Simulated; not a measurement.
**LaMoN3, first-principles data**

LaMoN3:
```xyz
10
Lattice="2.8252 1.6311 4.5917 -2.8252 1.6311 4.5917 0.0000 -3.2622 4.5917" Properties=species:S:1:pos:R:3 pbc="T T T"
La     0.0000     0.0000    10.2227
La     0.0000     0.0000     3.3352
Mo     0.0000     0.0000     6.7449
Mo     0.0000     0.0000    13.6324
N      0.3039     1.6267     8.2033
N     -1.5607    -0.5502     8.2033
N      1.2568    -1.0765     8.2033
N      1.5684     0.5546     5.9074
N     -0.3039    -1.6355     5.9074
N     -1.2645     1.0809     5.9074
```

Space group R3c (No. 161); conventional cell a = 5.6504 Å, b = 5.6504 Å, c = 13.7750 Å, α = 90.00°, β = 90.00°, γ = 120.00°.

Method: DFT-PBEsol with PAW potentials. The cell and atoms are relaxed at this level. Other levels are named where they apply.

Cell and energy:

```json
{
 "volume_per_atom": "12.70 Å³",
 "density": "7.24 g/cm³",
 "Formation energy from the elements (no fitted shifts)": "-1.02 eV/atom"
}
```

Electronic structure:

```json
{
 "band_gap": "1.05 eV (indirect)",
 "valence_band_maximum": "at F",
 "conduction_band_minimum": "off the standard path, at k = (0.031, 0.031, 0.398) in fractions of the reciprocal vectors",
 "smallest_direct_gap_on_the_standard_path": "1.26 eV",
 "electron_effective_mass": "0.33, 0.82, 2.6 mₑ (principal values)",
 "hole_effective_mass": "0.97, 1.5, 1.9 mₑ (principal values)",
 "HSE06 gap on the PBEsol cell": "1.80 eV",
 "Gap with spin–orbit coupling": "1.00 eV"
}
```

Mechanics:

```json
{
  "Bulk modulus (Birch–Murnaghan fit)": "164 GPa",
  "Pressure derivative B′": "7.0",
  "Elastic constants (relaxed ions, GPa)": "C11 = 302, C12 = 167, C13 = 92.6, C14 = 37.2, C33 = 244, C44 = 51.1",
  "mechanical_stability": "stable (all eigenvalues of C positive)",
  "hill_bulk_and_shear_moduli": "169 and 53.5 GPa",
  "Young's modulus": "145 GPa",
  "Poisson's ratio": "0.36",
  "debye_temperature_from_the_elastic_constants": "390 K",
  "Piezoelectric stress constants (proper, relaxed ions, C/m²)": "e15 = e24 = -5.42, e16 = e21 = 0.40, e22 = -0.40, e31 = e32 = -1.92, e33 = -4.13"
}
```

Dielectric response:

```json
{
  "Electronic dielectric constant ε∞ (DFPT)": "16.5 (xx = yy), 12.1 (zz)",
  "Static dielectric constant ε0 (ions relaxed, cell fixed)": "98.5 (xx = yy), 32.3 (zz)",
  "Born charges (a third of the trace)": "La +4.49, Mo +8.40, N -4.30 e",
  "Largest static χ(2) component": "360 pm/V"
}
```

Phonons:

```json
{
 "Highest zone-centre frequency (without LO–TO term)": "930 cm⁻¹",
 "zone_centre_stability": "no imaginary mode at Γ",
 "dynamical_stability_on_the_path": "stable (no imaginary branch)",
 "zero_point_energy": "65.0 meV/atom",
 "Vibrational entropy at 300 K": "21.5 J/(K·mol of atoms)"
}
```

The first step of the workflow began from a Materials Project structure, measured or hypothetical; the Crystallography Open Database copy checked does not list it. Its standing as an ambient phase is unchecked. The PBEsol relaxation kept the symmetry of its start. The run is not spin-polarised. Signs of piezoelectric constants follow the polarity of the cell as given. The references are the lowest solids computed at this level, not always the standard phases (solids in place of the gases). Scalar-relativistic: spin–orbit coupling is off unless named, which matters more the heavier the elements.

Potentials: the later of the program's two PAW sets.
